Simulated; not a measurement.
Here is the system:

BaTiO3:
Space group Pm-3m (No. 221); a = b = c = 3.9699 Å, α = β = γ = 90.00°

```csv
atom,site,symmetry,x,y,z
Ba,1a,m-3m,0.0000,0.0000,0.0000
Ti,1b,m-3m,0.5000,0.5000,0.5000
O,3c,4/mm.m,0.0000,0.5000,0.5000
```

This is the PBEsol-relaxed structure.

Problem. All from the unnamed program at the PBEsol level (PAW), unless another level is named. Predict the electronic dielectric constant ε∞ (DFPT).

Solution. 6.73.

Problem. What about the Born charges (a third of the trace)?

Solution. Ba +2.78, Ti +7.34, O -3.37 e.

This is a known high-temperature phase of the composition, computed here at zero pressure and temperature. Symmetry was held in the PBEsol relaxation; its stability against distortions is not shown here. The run is not spin-polarised. Spin–orbit coupling is left out wherever it is not named.

Potentials: the later of the program's two PAW sets.
